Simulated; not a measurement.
Input:

CsPbF₃ (cubic perovskite, Pm-3m), a = b = c = 4.815 Å, α = β = γ = 90.00°.

This is the PBEsol-relaxed structure.

All from the unnamed program at the PBEsol level (PAW), unless another level is named. Give the Born charges (a third of the trace).

Cs +1.32, Pb +3.29, F -1.54 e.

Next, the electronic dielectric constant ε∞ (DFPT)?

3.08.

And the Bader charges?

Cs +0.90, Pb +1.51, F -0.80 e.

The workflow started from a Materials Project entry (that database holds measured and hypothetical structures alike); the Crystallography Open Database files this formula in space group No. 221, but the cells were not matched. Its standing as an ambient phase is unchecked. The PBEsol relaxation kept the symmetry of its start; its stability against distortions is not shown here. Scalar-relativistic: spin–orbit coupling is off unless named, which matters more the heavier the elements.

Potentials: the later of the program's two PAW sets.
